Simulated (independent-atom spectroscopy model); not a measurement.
Angle-resolved photoemission from 6.2 nm CuO on SiC

Model calculation of the angle-resolved photoelectron peak ratio of a uniform film on a substrate, with effective attenuation lengths from TPP-2M inelastic mean free paths (nominal band gaps) corrected for elastic scattering by the single-scattering albedo, Dirac-Hartree-Slater cross sections, magic-angle geometry in the dipole approximation. Angles are from the surface normal. Film CuO (5.63 g/cm³) on SiC (3.21 g/cm³), photon energy 1486.7 eV, peaks Cu 2p3/2 (film) and C 1s (substrate).

Attenuation lengths: 0.985 nm for the film peak in the film, 1.88 nm for the substrate peak in the film and 2.32 nm in the substrate.

The ratio is R = R∞·[1 − exp(−d/(L_f cos θ))]/exp(−d/(L_s cos θ)), with L_f and L_s the first two lengths and R∞ = 6.303 the ratio of the bulk signals, which holds the third.

```
emission angle (°)  film/substrate ratio
                 0                   171
                10                   179
                20                   211
                30                   284
```
